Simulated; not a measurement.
**CsCl-type RaTe: what the numbers say**

Method: PBEsol, scalar-relativistic; no spin polarisation; PAW, 600 eV, Γ-centred 6×6×6 mesh, 0.05 eV Gaussian smearing. The datasets are the program's generated set soft_2.

This is a trial structure: the heavier alkaline earths' oxides and chalcogenides take the rock-salt structure.

The relaxed structure (symmetry read at 0.01 Å). Symmetry: Pm-3m, No. 221, cubic system. Conventional cell: a = 4.259 Å, b = 4.259 Å, c = 4.259 Å, α = 90.00°, β = 90.00°, γ = 90.00°. Ra (site symmetry m-3m) has 8 Te at 3.69 Å as nearest neighbours. Te (site symmetry m-3m) is surrounded by 8 Ra at 3.69 Å. (Neighbours are counted to 15 % beyond the shortest distance.)

Results at this level of theory:

```
Volume                                                : 38.64 Å³/atom
Band gap                                              : 1.03 eV
Smallest direct gap                                   : 1.03 eV
Formation energy from the elements (0 K, uncorrected) : -1.56 eV/atom
Bulk modulus (Birch–Murnaghan)                        : 34 GPa
Pressure derivative B0′                               : 4.4
Shear modulus (Hill)                                  : 18.8 GPa
Young's modulus                                       : 48 GPa
Poisson's ratio                                       : 0.27
Elastically stable                                    : yes
```

Formal charges Ra²⁺, Te²⁻ balance and leave closed shells on every ion, so a band insulator is expected, and the gap is 1.03 eV.

Shannon's ionic radii give a check on the bond lengths: Ra²⁺ with 8 neighbours 1.48 Å + Te²⁻ 2.21 Å (six-fold value) = 3.69 Å against a computed mean of 3.69 Å. Sums and bonds agree within 3 %, so ion sizes set the bond lengths.

Q: How stiff is it, in energy terms?

A: B0·V0 = 34.0 GPa × 38.68 Å³ = 8.20 eV/atom sets the scale: near the minimum ΔE ≈ ½ B0 V0 x², with x = V/V0 − 1, and a pressure of 0.3 GPa squeezes the volume by about 1 %. At the ends of the curve: x = −4.1 % predicts 6.9 meV/atom and the run gives 7.4; x = +3.9 % predicts 6.2 meV/atom and the run gives 5.8. Compression costs more and expansion less than the parabola says, since the crystal stiffens as it shrinks; B0′ measures that.

Q: Which Debye temperature follows from the elastic moduli?

A: K = 34 GPa and G = 18.8 GPa (Hill). With a density of 7.599 g/cm³ (mean mass 176.8 u, 38.64 Å³/atom), K = 34.1 and G = 18.82 GPa from the unrounded constants, v_l = √((K + 4G/3)/ρ) = 2790 m/s and v_t = √(G/ρ) = 1570 m/s. The mean [(1/v_l³ + 2/v_t³)/3]^(−1/3) is 1750 m/s, and θ_D = (ħ/k_B)(6π²/V)^(1/3) v_m ≈ 150 K, with V the volume an atom.

Semilocal functionals underestimate band gaps, commonly by a third or more. These numbers lack spin–orbit coupling.

One of the runs behind this, the PBEsol elastic-constant run (2 atoms in its input), took 9.3 s on 4 threads (processor not recorded). The command was `dft run input.yaml --threads 4 --pin off --max-ram 4096MiB --backend cpu --events-out ev --progress --plain --runs-dir out`. The program was a development build.
